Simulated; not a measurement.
Consider the following.

YN (rock salt)

```
YN
1.0
    0.00000     2.42807     2.42807
    2.42807     0.00000     2.42807
    2.42807     2.42807     0.00000
N Y
1 1
Cartesian
  0.00000   0.00000   0.00000
  2.42807   2.42807   2.42807
```

Scan: atom 2 (Y, nearest neighbour N at 2.428 Å; its periodic images, 3.4 Å or more away, move with it) is displaced along Cartesian x, direction (1.000, 0.000, 0.000) in Cartesian axes, by s. The other atoms stay.

All values below come from PBEsol (plane waves to 420 eV, PAW, scalar-relativistic). k mesh 9×9×9 (Γ-centred), Fermi-Dirac smearing 0.05 eV. The energy includes the smearing's −TS. Left out: 2 of 11 points, with atoms too close for the PAW data. YN is run without spin polarisation. YN was relaxed with its symmetry unable to fall. The zero of ΔE is the undisplaced structure.

The scan covers s from -0.392 to 0.392 Å in 9 points.

Q: Is the energy the same for equal positive and negative displacements?

A: Even: the same for both signs. With its periodic images moving along, the atom's site symmetry in this cell is m-3m.

Q: What force acts on the atom along the line at s = -0.392 Å?

A: 3.03 eV/Å.

Q: What is the energy change at s = 0.392 Å?

A: 399 meV/cell.

(A displaced cell: forces are minus the slopes of the energy, force constants its curvatures, and phonons follow from these.)
